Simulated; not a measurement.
MgO (rock salt, Fm-3m) at seven volumes, the unnamed program at the r²SCAN level (PAW), shape and atoms relaxed at each. One row is withheld.

```tsv
V (Å³/atom)	P (GPa)	gap on the k-mesh (eV)
8.455	19.06	6.70
8.733	11.70	6.34
9.012	5.40	6.00
9.291	0.00	5.68
9.569	?	?
9.848	-8.63	5.11
10.127	-12.06	4.85
```

Task: Fit the shown pressures and predict the withheld one.

Result: P = (3/2)B₀(x^(7/2) − x^(5/2))[1 + (3/4)(B′ − 4)(x − 1)] with x = (V₀/V)^(2/3). Least squares on the six rows gives V₀ = 9.290 Å³/atom, B₀ = 167 GPa, B′ = 4.08. At V = 9.569, x = 0.9805 and P = -4.65 GPa. The run itself gave -4.64 GPa.

Task: Do the same for the gap.

Result: A parabola in y = ln(V/V₀) gives E_g = 5.68 + (-10.2)y + (6)y² eV; at y = 0.0296 that is 5.39 eV. The run gave 5.39 eV.

The r²SCAN relaxation began from a hypothetical monoclinic cell of the tenorite (CuO) type and ended in rock salt, so the symmetry rose. The volume moved by -33 % from the start of the relaxation.

Potentials: the later of the program's two PAW sets.
